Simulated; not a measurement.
Al₂Au:
```
Al2Au
1.0
   -1.80780     1.80780     3.83206
    1.80780    -1.80780     3.83206
    1.80780     1.80780    -3.83206
Au Al
1 2
Direct
  0.00000   0.00000   0.00000
  0.33570   0.33570   0.00000
  0.66430   0.66430   0.00000
```

Relaxed with PBEsol. Special points in fractions of this cell's reciprocal vectors: Γ (0.000, 0.000, 0.000); X (0.000, 0.000, 0.500); P (0.250, 0.250, 0.250); N (0.000, 0.500, 0.000); M (0.500, 0.500, -0.500); S (0.306, 0.694, -0.306); S0 (-0.306, 0.306, 0.306); R (-0.111, 0.111, 0.500); G (0.500, 0.500, -0.111).

Q: List the band energies nearest the Fermi level at these points for the unnamed program at the PBEsol level (PAW).

A: In eV from the Fermi level; about four levels below and three above (degenerate sets whole), none deeper than 8.9 eV; points with the same levels are listed once.

| k | below | above |
|---|---|---|
| Γ | -5.86 -5.86 -5.22 -0.52 | 0.90 2.59 2.59 |
| X | -3.35 -3.21 -1.79 -0.57 | 0.05 4.78 4.88 |
| P | -3.48 -3.44 -3.44 -2.70 | 0.42 1.52 2.25 2.25 |
| N | -5.85 -5.50 -4.29 -2.94 | 0.42 3.11 4.21 |
| M | -5.44 -5.44 -5.17 -0.38 -0.38 | 2.16 4.10 8.47 8.47 |
| S | -5.75 -5.74 -5.49 -4.63 -4.25 | 1.94 2.43 5.13 |
| R | -4.51 -3.83 -3.77 -2.43 | 1.15 1.79 5.13 |

Space group I4/mmm (MoSi2 or CaC2 type). The cell is a constructed one: a structure type filled with these elements; neither database checked (COD, Materials Project) lists it. COD files the formula under space group No. 225, so this cell is another polymorph or a model. Its standing as an ambient phase is unchecked. Symmetry was held in the PBEsol relaxation; of distortions, only those at the zone centre were tested. Scalar-relativistic: spin–orbit coupling is off unless named, which matters more the heavier the elements.

Potentials: the earlier of the program's two PAW sets. The files were generated under PBE; for other functionals the program regenerates the frozen cores, and for LDA and PBEsol the local potential too.
